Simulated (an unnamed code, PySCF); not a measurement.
A molecule has these computed properties:

```
Quantity                                                                                                                                                                              Result
----------------------------------------------------------------------------------------------------------------------------------------------------------------------------  --------------
dipole moment (PBE/def2-TZVPD, PySCF; gas phase, geometry B3LYP-D3(BJ)/def2-TZVP)                                                                                                     1.96 D
mean static polarisability (B3LYP/def2-TZVPD, PySCF; gas phase, geometry B3LYP-D3(BJ)/def2-TZVP)                                                                                  34.4 bohr³
mean static polarisability (CAM-B3LYP/def2-TZVPD, PySCF; gas phase, geometry B3LYP-D3(BJ)/def2-TZVP)                                                                              33.5 bohr³
dipole moment (CAM-B3LYP/def2-TZVPD, PySCF; gas phase, geometry B3LYP-D3(BJ)/def2-TZVP)                                                                                               1.73 D
mean static polarisability (PBE/def2-TZVPD, PySCF; gas phase, geometry B3LYP-D3(BJ)/def2-TZVP)                                                                                    37.1 bohr³
dipole moment (B3LYP/def2-TZVPD, PySCF; gas phase, geometry B3LYP-D3(BJ)/def2-TZVP)                                                                                                   1.78 D
atomisation energy (CCSD(T)/CBS(cc-pV(T+d)Z,cc-pV(Q+d)Z) + [CCSDT(Q) - CCSD(T)]/cc-pV(T+d)Z + core + X2C, the unnamed code; electronic, to ground-state atoms. No spin-orbit coupling)  336.8 kcal/mol
dipole moment (PBE0/def2-TZVPD, PySCF; gas phase, geometry B3LYP-D3(BJ)/def2-TZVP)                                                                                                    1.70 D
mean static polarisability (PBE0/def2-TZVPD, PySCF; gas phase, geometry B3LYP-D3(BJ)/def2-TZVP)                                                                                   33.9 bohr³
```

Question: Which substance is it?
A) H3OSi (SMILES [O][SiH3], multiplicity 2)
B) HISi (SMILES [SiH]I)
C) Cl2Si cation (SMILES Cl[Si]Cl, charge +1, multiplicity 2)
D) GeO (SMILES [O]=[Ge])

Answer: A, H3OSi (SMILES [O][SiH3], multiplicity 2). The others differ: HISi (SMILES [SiH]I) has mean static polarisability 69.8 bohr³ (CAM-B3LYP/def2-TZVPD, PySCF; gas phase, geometry PBE0-D3(BJ)/def2-TZVP) and mean static polarisability 70.4 bohr³ (PBE0/def2-TZVPD, PySCF; gas phase, geometry PBE0-D3(BJ)/def2-TZVP); GeO (SMILES [O]=[Ge]) has dipole moment 3.65 D (CAM-B3LYP/def2-TZVPD, PySCF; gas phase, geometry r2SCAN-D4/def2-TZVPD) and dipole moment 3.48 D (PBE0/def2-TZVPD, PySCF; gas phase, geometry B3LYP-D3(BJ)/def2-TZVPD); Cl2Si cation (SMILES Cl[Si]Cl, charge +1, multiplicity 2) has mean static polarisability 46.6 bohr³ (B3LYP/def2-TZVPD, PySCF; gas phase, geometry r2SCAN-D4/def2-TZVP) and mean static polarisability 47.5 bohr³ (PBE/def2-TZVPD, PySCF; gas phase, geometry r2SCAN-D4/def2-TZVP).

The unnamed code is a program for electronic structure.
